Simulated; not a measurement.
BaZrS₃ in space group Pnma (No. 62; Ba on 4c, Zr on 4b, S on 4c, S on 8d) at seven volumes, the unnamed program at the r²SCAN level (PAW), shape and atoms relaxed at each. One row is withheld.

```csv
V (Å³/atom),P (GPa)
22.890,8.62
23.645,?
24.400,2.47
25.154,0.00
25.909,-2.11
26.663,-3.92
27.418,-5.47
```

Q: Fit the shown pressures and predict the withheld one.

A: Third-order Birch–Murnaghan: P = (3/2)B₀(x^(7/2) − x^(5/2))[1 + (3/4)(B′ − 4)(x − 1)] with x = (V₀/V)^(2/3). Least squares on the six rows gives V₀ = 25.156 Å³/atom, B₀ = 75.60 GPa, B′ = 4.01. At V = 23.645, x = 1.0422 and P = 5.30 GPa. The run itself gave 5.34 GPa.

The cell was relaxed with r²SCAN under the symmetry of its start. The run is not spin-polarised. Scalar-relativistic: spin–orbit coupling is off unless named, which matters more the heavier the elements.

Potentials: the later of the program's two PAW sets.
